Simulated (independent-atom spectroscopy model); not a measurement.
**FeGe₂: microprobe k-ratios**

Material: FeGe₂, density 7.773 g/cm³ (from a DFT-relaxed cell). k-ratios are calculated against notional pure-element standards by Monte Carlo with 8000 tracks; absorption is included, secondary fluorescence is not, and H to Be give no line.

Beam 20 keV at normal incidence, take-off angle 40°.

| line | mass share (%) | k-ratio | k / mass fraction | escaping fraction | mean depth (nm) |
| --- | --- | --- | --- | --- | --- |
| Fe Kα | 27.8 | 0.287 | 1.03 | 0.96 | 300 |
| Ge Lα | 72.2 | 0.465 | 0.64 | 0.39 | 390 |

Run: 0.94 s of CPU time on 1 thread of Intel(R) Xeon(R) Processor @ 2.60GHz (shared host), peak memory 0.87 GiB. The time includes the standards where they had not yet been cached.
